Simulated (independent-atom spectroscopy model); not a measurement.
## Electron backscattering and penetration of Tb₅Ru₂O₁₂

Material: Tb₅Ru₂O₁₂, density 7.878 g/cm³ (from a DFT-relaxed cell). Monte Carlo simulation with 6000 electron tracks, free-atom Dirac elastic cross sections and the Joy-Luo stopping power; no straggling, secondaries or channelling.

Beam tilt 0° from the normal.

```
beam (keV)  backscatter coefficient  mean exit energy / beam energy  depth holding 99 % of tracks (nm)  median deposition depth (nm)  radius holding 90 % of exits (nm)
         2                     0.35                            0.71                                 39                            12                                 17
        10                     0.38                            0.73                                400                           120                                200
        25                     0.38                            0.73                               1700                           510                                920
```

Run: 1.2 s of CPU time on 1 thread of Intel(R) Xeon(R) Processor @ 2.60GHz (shared host), peak memory 0.87 GiB.
